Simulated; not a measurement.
SrZrN₂ in space group R-3m (No. 166; Sr on 3a, Zr on 3b, N on 6c), the unnamed program at the PBE level (PAW), all energies at zero smearing, with the estimated change up to a 700 eV cutoff added, with one set of potentials and settings (totals compare only within such a set). Cell of 4 atoms (1 Sr, 1 Zr, 2 N): -8501.320 eV.

| element | reference phase | E (eV/atom) |
|---|---|---|
| Sr | C2/m, 3 atoms in the cell | -3544.2201 |
| Zr | P6_3/mmc, 2 atoms in the cell | -4183.8362 |
| N | Pa-3, 8 atoms in the cell | -384.0325 |

Formation energy per atom, worked out: (-8501.320 − 1×(-3544.2201) − 1×(-4183.8362) − 2×(-384.0325))/4 = -1.300 eV/atom (-125 kJ per mol of atoms), at 0 K, without zero-point energy or fitted corrections.

The first step of the workflow began from a Materials Project structure, measured or hypothetical; the Crystallography Open Database copy checked does not list it. Whether it is the stable phase at ambient conditions was not checked. The cell was relaxed with PBE under the symmetry of its start; its stability against distortions is not shown here. No spin polarisation was allowed. The references are the lowest solids computed at this level, not always the standard phases (solids in place of the gases).

Potentials: the later of the program's two PAW sets.
